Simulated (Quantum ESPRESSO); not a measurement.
```xyz
5
Lattice="4.0600 -4.0619 0.0000 4.0600 4.0619 0.0000 -0.0088 0.0000 5.7404" Properties=species:S:1:pos:R:3 pbc="T T T"
Rb     8.0980     0.0000     5.7295
Ca     4.0164     0.0000     2.7727
Br     6.0617     2.0426     2.7888
Br     6.0617    -2.0426     2.7888
Br     4.1139     0.0000     5.6483
```
Geometry: a computed entry of the Materials Project; it was not checked against measured cells. It is RbCaBr3 in Cm; whether this form has been observed was not checked. Stability against distortions was not tested.

A lattice sum over point charges, one formal value an element (Rb +1, Ca +2, Br -1), with no Sternheimer factor, costs far less than a self-consistent run. Taken along the main axis of each site's self-consistent tensor, it gives:

| site | V along that axis, point charges (a.u.) |
|---|---|
| Br1 (atoms 3, 4) | 0.034 |
| Br2 (atom 5) | 0.033 |

Task: How do the values of a PBE PAW density (pw.x of a modified build of Quantum ESPRESSO, JTH datasets) with the all-electron reconstruction of Petrilli and co-workers compare?

Result: 
```json
[
 {"site": "Br1", "Vzz, PAW (a.u.)": "0.945", "PAW over point charges": "28"},
 {"site": "Br2", "Vzz, PAW (a.u.)": "0.945", "PAW over point charges": "28"}
]
```
  Cores are frozen. Against all-electron runs on small test molecules, this scheme's |Vzz| missed by −5 % on Br.
